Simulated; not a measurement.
GdHSe:
```xyz
3
Lattice="3.8823 0.0000 0.0000 -1.9411 3.3621 0.0000 0.0000 0.0000 3.9538" Properties=species:S:1:pos:R:3 pbc="T T T"
Gd     0.0000     0.0000     0.0000
H      0.0000     2.2414     0.0000
Se     1.9411     1.1207     1.9769
```
The run started spin-polarised and ended ferromagnetic.

Relaxed with r²SCAN.

### Question
Give charges and volumes of the independent atoms from Bader basins, r²SCAN in a plane-wave PAW code.

### Answer


```tsv
atom	Bader charge (e)	Bader volume (Å³)
Gd1	+1.82	16.1
H2	-0.61	7.6
Se3	-1.21	27.9
```

Space group P-6m2. The workflow started from a Materials Project entry (that database holds measured and hypothetical structures alike); the Crystallography Open Database copy checked does not list it. Whether it is the stable phase at ambient conditions was not checked. Symmetry was held in the r²SCAN relaxation; whether a distortion lowers the energy is not shown. Magnetic state: ferromagnetic, which is not the ground state: on coarse meshes, three antiferromagnetic orders in doubled cells came out slightly lower in energy. The 4f shell is in the valence, and the state reached may lie above the lowest one. Other orbital occupations within this spin state were not tried. No Hubbard U is applied. Spin–orbit coupling is left out wherever it is not named.

Potentials: the later of the program's two PAW sets.
